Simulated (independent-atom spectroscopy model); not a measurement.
# X-ray reflectivity of Ru / Ta / CoSi₂ / Bi₂Se₃ / Si

Simulated: specular X-ray reflectivity by Parratt recursion with Névot-Croce roughness and Henke factors; no beam divergence or background; θ is the grazing angle of incidence, not 2θ. Photon energy 10000 eV; layers from the top.

```tsv
layer	density (g/cm³)	thickness (nm)	roughness of its top (nm)
Ru	11.31	6.49	0.83
Ta	14.18	7.49	0.82
CoSi₂	4.35	4.31	0.91
Bi₂Se₃	6.44	23.2	0.99
Si	2.33	substrate	0.21
```

(θ (°), log₁₀ R): (0.070, -0.01), (0.090, -0.01), (0.110, -0.02), (0.130, -0.02), (0.150, -0.02), (0.170, -0.03), (0.190, -0.03), (0.210, -0.04), (0.230, -0.04), (0.250, -0.05), (0.270, -0.06), (0.290, -0.08), (0.310, -0.10), (0.330, -0.14), (0.350, -0.18), (0.370, -0.26), (0.390, -0.44), (0.410, -0.70), (0.430, -1.03), (0.450, -1.64), (0.470, -1.69), (0.490, -1.47), (0.510, -1.56), (0.530, -1.64), (0.550, -1.64), (0.570, -1.83), (0.590, -2.40), (0.610, -2.81), (0.630, -2.55), (0.650, -2.71), (0.670, -2.63), (0.690, -2.26), (0.710, -2.19), (0.730, -2.39), (0.750, -2.63), (0.770, -2.57), (0.790, -2.58), (0.810, -2.92), (0.830, -3.69), (0.850, -3.37)

The reflectivity stays below one half from 0.39° on. Away from its ends the grid shows 5 minima deeper than 0.02 in log₁₀ R, and log₁₀ R is -3.4 at 0.85°.
